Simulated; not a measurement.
A starting guess for PbS:

```yaml
crystal:
  lattice:
    - [4.39941, 0.00000, 0.00000]
    - [-2.19970, 3.81000, 0.00000]
    - [0.00000, 0.00000, 6.13170]
  atoms:
    - { symbol: Pb, position: [0.00000, 0.00000, 0.00000] }
    - { symbol: Pb, position: [0.00000, 0.00000, 0.50000] }
    - { symbol: S, position: [0.33333, 0.66667, 0.25000] }
    - { symbol: S, position: [0.66667, 0.33333, 0.75000] }
```

**Question.** What pressure does the unnamed program at the r²SCAN level (PAW) find here?

**Answer.** 4.4 GPa.

**Question.** Cell and atoms are relaxed under the start's symmetry. What changes?

**Answer.** The volume grows by 5.1 % and the energy changes by -197 meV/atom; space group P6_3/mmc. Structure at the end of this first relaxation, on a coarse k-mesh:
```yaml
crystal:
  lattice:
    - [4.12496, 0.00000, 0.00000]
    - [-2.06248, 3.57232, 0.00000]
    - [0.00000, 0.00000, 7.33118]
  atoms:
    - { symbol: Pb, position: [0.00000, 0.00000, 0.00000] }
    - { symbol: Pb, position: [0.00000, 0.00000, 0.50000] }
    - { symbol: S, position: [0.33333, 0.66667, 0.25000] }
    - { symbol: S, position: [0.66667, 0.33333, 0.75000] }
```

The start of the workflow was typed in or built on a structure type; neither database checked (COD, Materials Project) lists it. It is not the phase usual at ambient conditions (space group No. 225). Symmetry was held in the r²SCAN relaxation; whether a distortion lowers the energy is not shown. Spin–orbit coupling is left out wherever it is not named.

Potentials: the earlier of the program's two PAW sets. The files were generated under PBE; for other functionals the program regenerates the frozen cores, and for LDA and PBEsol the local potential too.
